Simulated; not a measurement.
LiRh: start and end of a relaxation

A trial structure of LiRh was built thus: random cell by space group and Wyckoff sites (Fd-3m, No. 227). Lengths were set from tabulated atomic sizes, so they are only a guess.

start.cif

```cif
data_structure
_symmetry_space_group_name_H-M 'P 1'
_symmetry_Int_Tables_number 1
_cell_length_a 4.4275
_cell_length_b 4.4275
_cell_length_c 4.4275
_cell_angle_alpha 60.000
_cell_angle_beta 60.000
_cell_angle_gamma 60.000
_cell_volume 61.37
loop_
_atom_site_label
_atom_site_type_symbol
_atom_site_fract_x
_atom_site_fract_y
_atom_site_fract_z
_atom_site_occupancy
Li1 Li 0.50000 0.50000 0.50000 1
Li2 Li 0.75000 0.75000 0.75000 1
Rh1 Rh 0.00000 0.00000 0.00000 1
Rh2 Rh 0.25000 0.25000 0.25000 1
```

These are results of DFT PBE, scalar-relativistic, plane waves, PAW, not measurements. Cutoff 420 eV, Gaussian smearing, Γ-centred meshes. Cell and atoms relax first on a coarse mesh and then on a finer one. In between, the cell is made exact in the group found at 0.06 Å. In metals the finer mesh still leaves noise of several meV/atom or more. The steps can't lower the symmetry of their start. Collinear spin is switched on along the way, since trial moments persisted in a coarse test.

end.cif

```cif
data_structure
_symmetry_space_group_name_H-M 'P 1'
_symmetry_Int_Tables_number 1
_cell_length_a 4.2242
_cell_length_b 4.2242
_cell_length_c 4.2242
_cell_angle_alpha 60.000
_cell_angle_beta 60.000
_cell_angle_gamma 60.000
_cell_volume 53.30
loop_
_atom_site_label
_atom_site_type_symbol
_atom_site_fract_x
_atom_site_fract_y
_atom_site_fract_z
_atom_site_occupancy
Li1 Li 0.50000 0.50000 0.50000 1
Li2 Li 0.75000 0.75000 0.75000 1
Rh1 Rh 0.00000 0.00000 0.00000 1
Rh2 Rh 0.25000 0.25000 0.25000 1
```

The symmetry stays Fd-3m (No. 227). The end has the NaTl (B32) type. The volume per atom shrinks by 13.2 %, from 15.3 to 13.3 Å³. The shortest distance goes from 2.71 Å (Li–Rh, Li–Li and Rh–Rh) to 2.59 Å (Li–Rh, Li–Li and Rh–Rh).

```yaml
Volume_per_atom: 13.32 Å³
Density: 6.84 g/cm³
Formation_energy: −0.08 eV/atom
Gap_on_the_14×14×14_mesh_of_the_4-atom_cell: 0 eV (a metal)
Net_moment_per_atom: 0.00 μB
Moment_by_site: all under 0.1 μB
```

Formation energies are uncorrected and refer to the elements' standard structures at the same level. It lies below the elements, which doesn't yet make it stable against other compounds or structures.

The last run used collinear spin and Gaussian smearing of 0.10 eV. A structure relaxed within its symmetry needn't be a true minimum. In all, the 4 runs took 71 s on 1 thread of Arm Neoverse V2, on a shared host.
